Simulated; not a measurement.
TiPbO₃ (cubic perovskite, Pm-3m) at seven volumes, the unnamed program at the PBE level (PAW), scaled uniformly. One row is withheld.

```csv
V (Å³/atom),P (GPa)
11.358,20.13
11.733,12.28
12.107,5.63
12.482,-0.01
12.856,?
13.230,-8.86
13.605,-12.30
```

**Question.** Fit the shown pressures and predict the withheld one.

**Answer.** P = (3/2)B₀(x^(7/2) − x^(5/2))[1 + (3/4)(B′ − 4)(x − 1)] with x = (V₀/V)^(2/3). Least squares on the six rows gives V₀ = 12.481 Å³/atom, B₀ = 173 GPa, B′ = 4.46. At V = 12.856, x = 0.9805 and P = -4.79 GPa. The run itself gave -4.80 GPa.

This is a known high-temperature phase of the composition, computed here at zero pressure and temperature. The PBE relaxation kept the symmetry of its start; its stability against distortions is not shown here. No spin polarisation was allowed. Scalar-relativistic: spin–orbit coupling is off unless named, which matters more the heavier the elements.

Potentials: the later of the program's two PAW sets.
